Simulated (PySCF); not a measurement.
A molecule has these computed properties:

| Item | Value |
|---|---|
| mean static polarisability (B3LYP/def2-TZVPD, PySCF; gas phase, geometry PBE0-D3(BJ)/def2-TZVP) | 81.5 bohr³ |
| dipole moment (r2SCAN/def2-TZVPD, PySCF; gas phase, geometry PBE0-D3(BJ)/def2-TZVP) | 3.26 D |
| dipole moment (r2SCAN/def2-TZVPD, PySCF; gas phase, geometry PBE-D3(BJ)/def2-TZVP) | 3.44 D |
| mean static polarisability (r2SCAN/def2-TZVPD, PySCF; gas phase, geometry PBE-D3(BJ)/def2-TZVP) | 91.8 bohr³ |
| mean static polarisability (PBE/def2-TZVPD, PySCF; gas phase, geometry PBE-D3(BJ)/def2-TZVP) | 90.7 bohr³ |
| mean static polarisability (r2SCAN/def2-TZVPD, PySCF; gas phase, geometry PBE0-D3(BJ)/def2-TZVP) | 92.0 bohr³ |
| dipole moment (B3LYP/def2-TZVPD, PySCF; gas phase, geometry PBE0-D3(BJ)/def2-TZVP) | 3.11 D |
| dipole moment (PBE/def2-TZVPD, PySCF; gas phase, geometry PBE-D3(BJ)/def2-TZVP) | 2.96 D |

Task: Identify it.
A) Cl2Sc+ (SMILES [Cl][Sc+][Cl])
B) F3Sc (SMILES [F][Sc]([F])[F])
C) F2Sc (SMILES [F][Sc][F], multiplicity 2)
D) F2Sr (SMILES [F][Sr][F])

Result: C, F2Sc (SMILES [F][Sc][F], multiplicity 2). The others differ: Cl2Sc+ (SMILES [Cl][Sc+][Cl]) has mean static polarisability 52.2 bohr³ (PBE/def2-TZVPD, PySCF; gas phase, geometry B3LYP-D3(BJ)/def2-TZVP) and mean static polarisability 51.1 bohr³ (B3LYP/def2-TZVPD, PySCF; gas phase, geometry B3LYP-D3(BJ)/def2-TZVP); F2Sr (SMILES [F][Sr][F]) has mean static polarisability 29.9 bohr³ (PBE/def2-TZVPD, PySCF; gas phase, geometry B3LYP-D3(BJ)/def2-TZVP) and dipole moment 5.99 D (PBE/def2-TZVPD, PySCF; gas phase, geometry B3LYP-D3(BJ)/def2-TZVP); F3Sc (SMILES [F][Sc]([F])[F]) has dipole moment 0.00 D (PBE/def2-TZVPD, PySCF; gas phase, geometry B3LYP-D3(BJ)/def2-SVP) and mean static polarisability 30.7 bohr³ (PBE/def2-TZVPD, PySCF; gas phase, geometry B3LYP-D3(BJ)/def2-SVP).
